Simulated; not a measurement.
A starting guess for Rh:

```
CELL_PARAMETERS angstrom
      0.00000     1.90000     1.90000
      1.90000     0.00000     1.90000
      1.90000     1.90000     0.00000
ATOMIC_POSITIONS crystal
  Rh 0.00000 0.00000 0.00000
```

Q: What pressure does plane-wave PAW r²SCAN+D4 find here?

A: -2.7 GPa.

Q: Cell and atoms are relaxed under the start's symmetry. What changes?

A: The volume shrinks by 0.9 % and the energy changes by -1 meV/atom; space group Fm-3m. Structure at the end of this first relaxation, on a 15×15×15 k-mesh:
```
CELL_PARAMETERS angstrom
      0.00000     1.89421     1.89421
      1.89421     0.00000     1.89421
      1.89421     1.89421     0.00000
ATOMIC_POSITIONS crystal
  Rh 0.00000 0.00000 0.00000
```

The cell was relaxed with r²SCAN+D4 under the symmetry of its start. No spin polarisation was allowed. The D4 dispersion correction was not fitted to metals.

Potentials: the earlier of the program's two PAW sets. The files were generated under PBE; for other functionals the program regenerates the frozen cores, and for LDA and PBEsol the local potential too.
